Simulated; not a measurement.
CoPtO$_{2}$:
```yaml
crystal:
  lattice:
    - [1.41063, 0.81443, 5.93440]
    - [-1.41063, 0.81443, 5.93440]
    - [0.00000, -1.62885, 5.93440]
  atoms:
    - { symbol: Pt, position: [0.00000, 0.00000, 0.00000] }
    - { symbol: Co, position: [0.50000, 0.50000, 0.50000] }
    - { symbol: O, position: [0.11233, 0.11233, 0.11233] }
    - { symbol: O, position: [0.88767, 0.88767, 0.88767] }
```

Relaxed with r²SCAN. Special points in fractions of this cell's reciprocal vectors: Γ (0.000, 0.000, 0.000); T (0.500, 0.500, 0.500); H2 (0.821, 0.179, 0.500); H0 (0.500, -0.179, 0.179); L (0.500, 0.000, 0.000); S0 (0.340, -0.340, 0.000); S2 (0.660, 0.000, 0.340); F (0.500, 0.000, 0.500).

Q: List the band energies nearest the Fermi level at these points for plane-wave PAW r²SCAN.

A: In eV from the Fermi level; about four levels below and three above (degenerate sets whole), none deeper than 8.9 eV; points with the same levels are listed once.

```
k                           below           above
--  -----------------------------  --------------
Γ   -2.57 -2.57 -2.16 -1.83 -1.83  1.98 1.98 3.00
T   -2.50 -2.50 -1.51 -0.99 -0.99  1.58 1.58 4.25
H2        -2.67 -2.28 -1.85 -1.63  0.53 1.26 1.75
L         -1.99 -1.72 -1.70 -0.09  1.21 1.41 1.50
S0        -2.66 -2.28 -1.88 -1.60  0.51 1.28 1.72
F         -2.24 -1.99 -1.70 -0.09  0.34 1.90 2.34
```

Space group R-3m. Symmetry was held in the r²SCAN relaxation. The workflow began spin-polarised and lost its moments. No Hubbard U is applied. This delafossite is a true metal: with an odd number of electrons per cell (47 in this run) and no moments, a band must stay partly filled. Scalar-relativistic: spin–orbit coupling is off unless named, which matters more the heavier the elements.

Potentials: the later of the program's two PAW sets.
